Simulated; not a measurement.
Al3GaAs4 in space group P-4m2 (No. 115; Pearson symbol tP8) under volume change, plane-wave PAW PBE, shape and atoms relaxed at each volume.

```csv
V (Å³/atom),E − E(relaxed) (meV/atom),P (GPa),gap on the k-mesh (eV)
21.429,46.3,7.61,1.35
22.136,19.4,4.66,1.41
22.842,___,___,___
23.549,0.0,0.00,1.27
24.255,4.1,-1.82,1.07
24.962,___,___,___
25.668,33.4,-4.66,0.69
```

Q: What belongs in the gaps?

A: 
- 22.842, E − E(relaxed) (meV/atom): 4.6
- 22.842, P (GPa): 2.14
- 22.842, gap on the k-mesh (eV): 1.46
- 24.962, E − E(relaxed) (meV/atom): 15.6
- 24.962, P (GPa): -3.36
- 24.962, gap on the k-mesh (eV): 0.88

Q: What does a third-order Birch–Murnaghan fit give for V₀, B₀ and B′?

A: V₀ = 23.55 Å³/atom, B₀ = 65.5 GPa, B′ = 4.4.

The start of the workflow was typed in or built on a structure type; neither database checked (COD, Materials Project) lists it. Whether it is the stable phase at ambient conditions was not checked. Symmetry was held in the PBE relaxation; whether a distortion lowers the energy is not shown. Scalar-relativistic: spin–orbit coupling is off unless named, which matters more the heavier the elements.

Potentials: the earlier of the program's two PAW sets.
